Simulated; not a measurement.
InAgO2:
Space group R-3m, hexagonal axes (No. 166); a = 3.338 Å, b = 3.338 Å, c = 19.082 Å, α = 90.00°, β = 90.00°, γ = 120.00°

| atom | site | symmetry | x | y | z |
|---|---|---|---|---|---|
| In | 3b | -3m | 0.0000 | 0.0000 | 0.5000 |
| Ag | 3a | -3m | 0.0000 | 0.0000 | 0.0000 |
| O | 6c | 3m | 0.0000 | 0.0000 | 0.1100 |
(The calculation used a cell of 4 atoms; values per cell refer to that cell.)

Relaxed at zero pressure with PBE in a plane-wave PAW code.

Q: The volume is raised by 9 % and shape and atoms relax at that volume. What pressure results, and how do the axes share the change?

A: -7.4 GPa; a 3.6 %, b 3.6 %, c 1.5 %; the energy rises by 35 meV/atom.

Q: The gap sampled on the k-mesh is 0.22 eV before. And after?

A: 0.02 eV.

Q: Give the new structure.

A: 
Space group R-3m, hexagonal axes (No. 166); a = 3.4591 Å, b = 3.4591 Å, c = 19.3632 Å, α = 90.00°, β = 90.00°, γ = 120.00°

```json
[
 {"atom": "In", "site": "3b", "symmetry": "-3m", "x": "0.0000", "y": "0.0000", "z": "0.5000"},
 {"atom": "Ag", "site": "3a", "symmetry": "-3m", "x": "0.0000", "y": "0.0000", "z": "0.0000"},
 {"atom": "O", "site": "6c", "symmetry": "3m", "x": "0.0000", "y": "0.0000", "z": "0.1112"}
]
```

The phase is kept; no other phase was compared at this pressure.

The first step of the workflow began from a Materials Project structure, measured or hypothetical; the Crystallography Open Database files this formula in space group No. 166, but the cells were not matched. Its standing as an ambient phase is unchecked. The PBE relaxation kept the symmetry of its start; its stability against distortions is not shown here. The run is not spin-polarised. Scalar-relativistic: spin–orbit coupling is off unless named, which matters more the heavier the elements.

Potentials: the later of the program's two PAW sets.
